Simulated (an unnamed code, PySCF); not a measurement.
What different calculations give for BFO (SMILES O=BF)

**Molecular properties.** Dipole moment: 2.20 D (CAM-B3LYP/def2-TZVPD, PySCF) [1]. Dipole moment: 2.21 D (M06-2X/def2-TZVPD, PySCF) [1]. Dipole moment: 2.09 D (PBE/def2-TZVPD, PySCF) [2]. Dipole moment: 2.24 D (ωB97X/def2-TZVPD, PySCF) [2]. Highest occupied level: -11.82 eV (CAM-B3LYP/def2-TZVPD, PySCF) [1]. Highest occupied level: -11.92 eV (M06-2X/def2-TZVPD, PySCF) [1]. Highest occupied level: -8.71 eV (PBE/def2-TZVPD, PySCF) [2]. Highest occupied level: -12.84 eV (ωB97X/def2-TZVPD, PySCF) [2]. Mean static polarisability: 17.0 bohr³ (CAM-B3LYP/def2-TZVPD, PySCF) [1]. Mean static polarisability: 16.6 bohr³ (M06-2X/def2-TZVPD, PySCF) [1]. Mean static polarisability: 17.8 bohr³ (PBE/def2-TZVPD, PySCF) [2]. Mean static polarisability: 16.9 bohr³ (ωB97X/def2-TZVPD, PySCF) [2]. Orbital gap: 11.54 eV (CAM-B3LYP/def2-TZVPD, PySCF) [1]. Orbital gap: 11.37 eV (M06-2X/def2-TZVPD, PySCF) [1]. Orbital gap: 7.17 eV (PBE/def2-TZVPD, PySCF) [2]. Orbital gap: 13.72 eV (ωB97X/def2-TZVPD, PySCF) [2]. Atomisation energy: 357.9 kcal/mol (CCSD(T)/CBS(cc-pVQZ,cc-pV5Z) + [CCSDT(Q) - CCSD(T)]/cc-pVTZ + [CCSDTQ - CCSDT(Q)]/cc-pVDZ + core + X2C, the unnamed code) [3]. Atomisation energy De: 357.0 kcal/mol (CCSD(T)/CBS(aug-cc-pVTZ,aug-cc-pVQZ), the unnamed code) [4]. Vertical ionisation energy (to the doublet): 13.65 eV (RI-MP2/CBS(aug-cc-pVTZ,aug-cc-pVQZ)+[CCSD(T)-MP2]/aug-cc-pVTZ, the unnamed code) [4].

[1] gas phase, geometry PBE-D3(BJ)/def2-TZVP. [2] gas phase, geometry PBE0-D3(BJ)/def2-TZVP. [3] electronic, to ground-state atoms. No spin-orbit coupling. [4] geometry B3LYP-D3(BJ)/def2-TZVP (unnamed code). Frozen core, no spin-orbit coupling.

Each value carries the errors of the level beside it; levels differ from row to row.
